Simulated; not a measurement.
ZrO₂ in space group Pnma (No. 62; Zr on 4c, O on 4c, O on 4c), DFT-LDA with PAW potentials, all energies at zero smearing, with the estimated change up to a 700 eV cutoff added, with one set of potentials and settings (totals compare only within such a set). Cell of 12 atoms (4 Zr, 8 O): -20774.366 eV.

| element | reference phase | E (eV/atom) |
|---|---|---|
| Zr | P6/mmm, 3 atoms in the cell | -4077.4793 |
| O | C2/m, 4 atoms in the cell, spin-polarised | -552.6518 |

Formation energy per atom, worked out: (-20774.366 − 4×(-4077.4793) − 8×(-552.6518))/12 = -3.603 eV/atom (-348 kJ per mol of atoms), at 0 K, without zero-point energy or fitted corrections.

The workflow started from a Materials Project entry (that database holds measured and hypothetical structures alike); the Crystallography Open Database copy checked does not list it. It is not the phase usual at ambient conditions (space group No. 14). The cell was relaxed with LDA under the symmetry of its start; its stability against distortions is not shown here. The run is not spin-polarised. The references are the lowest solids computed at this level, not always the standard phases (solids in place of the gases).

Potentials: the later of the program's two PAW sets.
